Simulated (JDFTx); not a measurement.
```yaml
surface: Pb(1 0 -1 0)
bulk: Pb, P6_3/mmc, lattice of mp-20745 (not re-optimised)
slab: 6 atoms in 6 planes, 1x1, 6.9 Å between the outermost planes
in-plane cell: 3.472 × 5.997 Å, 20.82 Å²
cell_height: 23.0 Å
sampling: 6×4×1 k mesh, Fermi smearing 0.01 Ha, no spin polarisation
```

This isn't the element's usual form at ambient conditions.

Profiles through the double layer of this slab, charged, in linear PCM (GLSSA13), water, 0.5 M KCl; PBE, GBRV ultrasoft potentials, plane waves to 20/100 Ha, a modified build of JDFTx. z is the height above the outermost atoms, φ the plane-averaged electrostatic potential energy of an electron (zero in the bulk liquid), ρ_b the bound charge of solvent and ions, s the cavity shape function (0 in the solid, 1 in the liquid).

| z (Å) | n (e/Å³) | s | φ (eV) | ρ_b (10⁻³ e/Å³) |
|---|---|---|---|---|
| 1.02 | 0.0804 | 0.00 | -0.873 | 0.04 |
| 1.49 | 0.0251 | 0.01 | -0.350 | 1.67 |
| 1.96 | 0.0085 | 0.14 | -0.022 | 1.73 |
| 2.43 | 0.0030 | 0.49 | 0.032 | 1.87 |
| 2.90 | 0.0011 | 0.89 | 0.029 | 1.18 |
| 3.37 | 0.0004 | 1.00 | 0.027 | 0.46 |
| 3.84 | 0.0002 | 1.00 | 0.024 | 0.18 |
| 4.31 | 0.0001 | 1.00 | 0.022 | 0.07 |
| 4.78 | 0.0000 | 1.00 | 0.019 | 0.03 |
| 5.25 | 0.0000 | 1.00 | 0.017 | 0.01 |
| 5.71 | 0.0000 | 1.00 | 0.016 | 0.01 |
| 6.18 | 0.0000 | 1.00 | 0.014 | 0.01 |
| 6.65 | 0.0000 | 1.00 | 0.013 | 0.00 |
| 7.12 | 0.0000 | 1.00 | 0.011 | 0.00 |
| 7.59 | 0.0000 | 1.00 | 0.010 | 0.00 |

Is the electrode positively or negatively charged, and roughly by how much?

Negatively: σ = -5.5 μC/cm² per face. The liquid's bound charge is of the opposite sign overall, and far from the surface φ decays with the screening length (4.3 Å).
